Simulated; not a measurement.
# How far is this NaBI from the hull?

These are results of an electronic-structure code, DFT PBE, scalar-relativistic, plane waves, PAW, not measurements. Settings: cutoff 420 eV, Γ-centred meshes spaced at most about 0.3 Å⁻¹, and about 0.25 Å⁻¹ or finer for metals (2π included), Gaussian smearing. No spin polarisation.

The zero of energy is the elements' standard structures at the same level; no fitted shifts are applied.

All energies are static (0 K, no zero-point motion). These runs have no spin–orbit coupling, which can matter for I. In NaBI P4/mmm an odd number of electrons in the primitive cell allows no gap without spin; a larger cell or a magnetic state could open one. The reference form of I is held partly by dispersion forces, which this level lacks.

The competitors are the elements and 5 reference phases of this chemical system (from databases or known types: BI3, Na2B29, Na3B20, NaB15, NaI), relaxed at the same level; other known phases may be missing.

The candidate was reached from: random cell.

```
CELL_PARAMETERS angstrom
3.98147 0.00000 0.00000
0.00000 3.98147 0.00000
0.00000 0.00000 4.76525
ATOMIC_POSITIONS crystal
Na 0.50000 0.50000 0.50000
B 0.00000 0.00000 0.50000
I 0.00000 0.00000 0.00000
```

The lowest competing mixture at this composition:

| phase | space group | source | share of atoms | ΔE_f (eV/atom) |
| --- | --- | --- | --- | --- |
| B | - | element | 0.3333 | 0.000 |
| NaI | Fm-3m (No. 225) | COD | 0.6667 | -1.280 |

Question: What are the hull's energy here, the candidate's formation energy and its margin?

Answer: The hull lies at -0.853 eV/atom, the weighted sum of the last column. The candidate has 0.821 eV/atom, which is 1.67 eV/atom above it (1.68 eV/atom from unrounded values). The candidate matches no cell in the subsets of the Crystallography Open Database and the Materials Project at hand. A phase this far over the hull is unlikely to be made.
